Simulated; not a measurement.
Starting cell, Sn (beta-Sn type, space group I4_1/amd):

```yaml
crystal:
  lattice:
    - [-2.97355, 2.97355, 1.60610]
    - [2.97355, -2.97355, 1.60610]
    - [2.97355, 2.97355, -1.60610]
  atoms:
    - { symbol: Sn, position: [0.75000, 0.25000, 0.50000] }
    - { symbol: Sn, position: [0.00000, 0.00000, 0.00000] }
```

Scan: atom 2 (Sn, nearest neighbour Sn at 3.080 Å; its periodic images, 3.21 Å or more away, move with it) is displaced along Cartesian [110], direction (0.707, 0.707, 0.000) in Cartesian axes, by s. The other atoms stay.

Computed with PBE (plane waves to 420 eV, PAW, scalar-relativistic). k mesh 13×13×13 (Γ-centred), Fermi-Dirac smearing 0.05 eV. The energy includes the smearing's −TS. With partly filled bands, energies and forces of such displacements shift with the k mesh and the smearing. Sn was relaxed with its symmetry unable to fall. The PAW data are the program's earlier set. The zero of ΔE is the undisplaced structure. The last digit holds for this mesh only.

```json
[
 {"s (Å)": "-0.920", "ΔE (meV/cell)": "1511.2"},
 {"s (Å)": "-0.736", "ΔE (meV/cell)": "943.8"},
 {"s (Å)": "-0.552", "ΔE (meV/cell)": "516.4"},
 {"s (Å)": "-0.368", "ΔE (meV/cell)": "221.0"},
 {"s (Å)": "-0.184", "ΔE (meV/cell)": "54.1"},
 {"s (Å)": "0.000", "ΔE (meV/cell)": "0.0"},
 {"s (Å)": "0.184", "ΔE (meV/cell)": "54.1"},
 {"s (Å)": "0.368", "ΔE (meV/cell)": "221.0"},
 {"s (Å)": "0.552", "ΔE (meV/cell)": "516.4"},
 {"s (Å)": "0.736", "ΔE (meV/cell)": "943.8"},
 {"s (Å)": "0.920", "ΔE (meV/cell)": "1511.2"}
]
```

**Question.** What force constant k = d²E/ds² at s = 0 does the table give?

**Answer.** 3.2 eV/Å². It is the second difference of the nearest points, corrected with the next pair.

**Question.** With k = 3.14 eV/Å² from the forces, is the well harmonic out to s = 0.920 Å?

**Answer.** ½ks² = 1330 meV/cell against the computed 1511 meV/cell, so the well is stiffer than harmonic there.

(For displaced atoms, the force is minus the slope of the energy, and its curvature is a force constant, which sets phonon frequencies.)
